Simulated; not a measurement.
## Screening candidate structures of LiPb

These are results of DFT PBE, scalar-relativistic, plane waves, PAW, not measurements. Each cell gets a short relaxation within its symmetry: 420 eV, a coarse mesh through Γ, smearing of 0.2 eV, at most 16 steps to 0.08 eV/Å and 0.8 GPa. No spin polarisation. Energies are free energies per atom, good to about 0.1 eV/atom between metallic cells, end volumes are rough, and groups of ends are read at 0.1 Å.

The candidates are structure types from databases with the species swapped and random cells on Wyckoff sites, with guessed sizes.

```tsv
#	made from	sites	V start (Å³/atom)
1	NaS cell (P6_3/mmc)	Li 2a, 2c; Pb 4f	20.9
2	VRe cell (Cmmm)	Li 2c; Pb 2a	19.2
3	LiPt cell (P-6m2)	Li 1b; Pb 1e	21.0
4	BaZn cell (Pm-3m)	Li 1b; Pb 1a	27.7
5	HfP cell (P6_3/mmc)	Li 4f; Pb 2d, 2a	19.0
6	MgIn cell (P4/mmm)	Li 1d; Pb 1a	22.9
7	BeSe cell (F-43m)	Li 4a; Pb 4d	19.4
8	CsCl cell (Pm-3m)	Li 1a; Pb 1b	18.6
9	GaS cell (P6_3/mmc)	Li 4f; Pb 4f	21.6
10	random sites (P3m1)	Li 1b; Pb 1c	23.2
11	random sites (P-62m)	Li 2e, 1a; Pb 3g	23.5
12	random sites (Cm)	Li 2a; Pb 2a	20.2
13	ZnTe cell (Fm-3m)	Li 4a; Pb 4b	24.0
14	GaSe cell (P-6m2)	Li 2g, 2i; Pb 2i, 2h	23.0
15	random sites (P1)	Li 1a; Pb 1a	25.0
16	random sites (Amm2)	Li 2a; Pb 2a	20.3
17	random sites (Cmmm)	Li 4f, 2b; Pb 4l, 2a	22.5
18	random sites (P-42_1m)	Li 2a, 2c; Pb 4e	21.5
19	InSb cell (Pmmn)	Li 2a; Pb 2b	17.8
20	random sites (I4mm)	Li 2a; Pb 2a	21.9
21	random sites (Amm2)	Li 2a; Pb 2b	25.7
22	random sites (Cmmm)	Li 2b; Pb 2a	23.3
23	PbS cell (C2)	Li 4c; Pb 4c	28.2
24	SrSi cell (Cmcm)	Li 4c; Pb 4c	25.6
25	random sites (P6/mmm)	Li 1b; Pb 1a	25.4
26	random sites (P6/mmm)	Li 1a; Pb 1b	20.2
27	random sites (P2)	Li 2e, 1c; Pb 1a, 2e	25.5
28	ReN cell (Pm-3m)	Li 3d; Pb 3c	17.3
29	random sites (P-1)	Li 1h; Pb 1d	24.3
30	random sites (P6mm)	Li 2b; Pb 2b	21.8
31	NbN cell (Fm-3m)	Li 4b; Pb 4a	17.1
32	random sites (C2)	Li 4c; Pb 4c	24.7
33	NbW cell (Cmmm)	Li 2a; Pb 2c	21.3
34	random sites (Fmmm)	Li 8c; Pb 8h	24.9
35	random sites (Fmm2)	Li 4a; Pb 4a	21.5
36	LiB cell (Imma)	Li 4b; Pb 4e	28.2
37	random sites (P4/mmm)	Li 1c; Pb 1a	21.6
38	random sites (P4mm)	Li 1b; Pb 1a	25.1
```

Q: Which candidates end lowest after the short relaxation, and how do the others rank?

A: The lowest end has space group Pm-3m (No. 221) and 22.3 Å³/atom; candidates 4, 8, 19 and 38 all fall into it. The lowest start before relaxing, candidate 6, ends close behind. 11 other ends lie within 0.1 eV/atom of it, so the top isn't resolved yet.

```
 #  E start (eV/atom)  E end (eV/atom)  end group  V end (Å³/atom)       finished  same end as
 8               0.11             0.00      Pm-3m             22.3            yes            -
12               0.57             0.00     P4/mmm             22.9            yes            -
 6               0.04             0.00     P4/mmm             22.8            yes           12
19               0.70             0.01      Pm-3m             22.7            yes            8
36               4.68             0.02       Imma             22.8  stopped early            -
27               2.07             0.05       P2/m             23.1  stopped early            -
29               0.22             0.06       C2/m             23.7            yes            -
 3               0.18             0.06      P-6m2             23.8            yes            -
38               0.23             0.06      Pm-3m             22.7            yes            8
 4               0.13             0.06      Pm-3m             22.4            yes            8
15               0.52             0.07       C2/m             23.8            yes            -
 2               0.38             0.08       Cmmm             23.8            yes            -
 1               1.54             0.08   P6_3/mmc             26.1            yes            -
32               0.57             0.08     P4/nmm             23.7            yes            -
21               0.23             0.09       Cmmm             24.5            yes            -
33               0.28             0.09       Cmmm             23.9            yes            -
24               0.86             0.11       Cmcm             24.5            yes            -
 5               0.42             0.12   P6_3/mmc             24.4            yes            -
35               0.51             0.19       Fmm2             26.2            yes            -
10               0.88             0.19      P-6m2             24.7            yes            -
18               0.80             0.26    P-42_1m             25.5            yes            -
14               0.91             0.27      P-6m2             27.6            yes            -
 9               0.95             0.27   P6_3/mmc             28.3            yes            -
23               7.50             0.28       C2/m             44.2            yes            -
13               0.28             0.28      Fm-3m             24.0            yes            -
20               0.45             0.30     I4/mmm             24.5            yes           13
31               0.63             0.30      Fm-3m             23.8            yes           13
16               1.27             0.33     P4/mmm             26.5            yes            -
22               0.50             0.33     P4/mmm             26.6            yes           16
37               0.49             0.33     P4/mmm             26.4            yes           16
28               0.98             0.35      Pm-3m             26.9            yes            -
25               0.57             0.35     P6/mmm             28.2            yes            -
17               0.88             0.36     P4/mmm             25.8            yes            -
26               1.45             0.38     P6/mmm             28.1            yes           25
34               0.90             0.44       Fmmm             33.7            yes            -
30               1.32             0.45     P6/mmm             34.0            yes            -
11               2.49             0.65     P6/mmm             47.8            yes            -
 7               1.23             0.73      F-43m             30.0            yes            -
```

Energies count from the lowest end; groups are read at 0.1 Å. Cells stopped early, at the step cap or the time limit, are upper bounds. Ends are matched loosely, so a merged end can be a slightly distorted copy, and ends listed apart can be strained forms of one structure.

Spin–orbit coupling, which can matter for Pb, is left out. The runs shown took about 11 CPU minutes on Intel(R) Xeon(R) 6975P-C (Granite Rapids), a shared host. Some structure types and database cells were kept out of the candidates from the start, so a known form may be missing.
